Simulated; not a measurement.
# Al3GaN4: Y on the Al sites

Theory: DFT PBE, scalar-relativistic, plane waves, PAW. Run with 420 eV cutoff, 8×8×8 k-mesh, Gaussian smearing of 0.01 eV, no spin polarisation.

Reference structure (relaxed):

```
CELL_PARAMETERS angstrom
-4.43865 4.43865 0.00000
0.00000 4.43865 -4.43865
-4.43865 0.00000 -4.43865
ATOMIC_POSITIONS crystal
Al 0.50000 0.00000 0.00000
Al 0.00000 0.50000 0.50000
Al 0.50000 0.50000 0.00000
Al 0.00000 0.00000 0.50000
Al 0.50000 0.00000 0.50000
Al 0.00000 0.50000 0.00000
Ga 0.00000 0.00000 0.00000
Ga 0.50000 0.50000 0.50000
N 0.62797 0.11608 0.62797
N 0.12797 0.61608 0.12797
N 0.62797 0.62797 0.62797
N 0.12797 0.12797 0.12797
N 0.11608 0.62797 0.62797
N 0.61608 0.12797 0.12797
N 0.62797 0.62797 0.11608
N 0.12797 0.12797 0.61608
```

Y takes some of the 6 Al sites (atoms counted from 1 in the order above); cell and atoms are relaxed within the symmetry of each ordered start. The mixing energy is per mixed site over the two end members in this structure and cell, which needn't be the stable phases, so a gain doesn't show that the mixture is stable. These are small ordered cells, not random alloys. Gaps are Kohn–Sham gaps, read on the k-mesh where the zone wasn't searched.

End members: Al3GaN4 at 10.93 Å³/atom and Y3GaN4 at 16.63 Å³/atom.

(1) Do Al and Y mix with a gain or a cost in energy here?

(2) How well does Vegard's rule hold for the volume?

(3) The end members' gaps are 3.30 and 0.42 eV. How does the gap bow?

## Answers

(1) With a cost in all cells computed: 265.5 meV/site at x = 0.167 (sites 6), 447.5 meV/site at x = 0.500 (sites 1 3 5), 362.6 meV/site at x = 0.667 (sites 1 2 3 5), 212.5 meV/site at x = 0.833 (sites 1 2 3 5 6).

(2) The excess over the straight line is -0.18 % at x = 0.167, +0.30 % at x = 0.500, +0.14 % at x = 0.667, -0.02 % at x = 0.833.

(3) 2.18 eV at x = 0.167 (-0.65 eV from the line), 1.36 eV at x = 0.500 (-0.50 eV from the line), 1.01 eV at x = 0.667 (-0.38 eV from the line), 0.42 eV at x = 0.833 (-0.48 eV from the line).

Cost: 6 runs of about 80 core-minutes in all, on Arm Neoverse V2 (shared hosts).